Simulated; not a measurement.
How far is this RbZn₇ from the hull?

These are results of DFT PBE, scalar-relativistic, plane waves, PAW, not measurements. All cells share a 420 eV cutoff and Γ-centred k meshes spaced at most about 0.3 Å⁻¹ (about 0.25 or finer for metals, 2π included). No spin polarisation.

The zero of energy is the elements' standard structures at the same level; no fitted shifts are applied.

Temperature and zero-point effects are left out.

The competitors are the elements and 2 reference phases of this chemical system (from databases or known types: Rb3Zn, RbZn13), relaxed at the same level; other known phases may be missing.

The candidate was reached from: CePd7 type (Fm-3m).

```yaml
crystal:
  lattice:
    - [0.00000, 4.42594, 4.42594]
    - [4.42594, 0.00000, 4.42594]
    - [4.42594, 4.42594, 0.00000]
  atoms:
    - { symbol: Rb, position: [0.00000, 0.00000, 0.00000] }
    - { symbol: Zn, position: [0.50000, 0.00000, 0.00000] }
    - { symbol: Zn, position: [0.00000, 0.50000, 0.50000] }
    - { symbol: Zn, position: [0.00000, 0.50000, 0.00000] }
    - { symbol: Zn, position: [0.50000, 0.00000, 0.50000] }
    - { symbol: Zn, position: [0.00000, 0.00000, 0.50000] }
    - { symbol: Zn, position: [0.50000, 0.50000, 0.00000] }
    - { symbol: Zn, position: [0.50000, 0.50000, 0.50000] }
```

The lowest competing mixture at this composition:

```tsv
phase	space group	source	share of atoms	ΔE_f (eV/atom)
Rb	-	element	0.0577	-0.0019
RbZn13	Fm-3c (No. 226)	Materials Project	0.9423	-0.056
```

The lowest database cell of Rb (-0.0019) lies slightly below the reference, hence the non-zero entry.

**Question.** What are the hull's energy here, the candidate's formation energy and its margin?

**Answer.** The hull lies at -0.053 eV/atom, the weighted sum of the last column. The candidate has 0.414 eV/atom, which is 0.47 eV/atom above it. The candidate matches no cell in the subsets of the Crystallography Open Database and the Materials Project at hand. The margin is far too high for a likely synthesis.
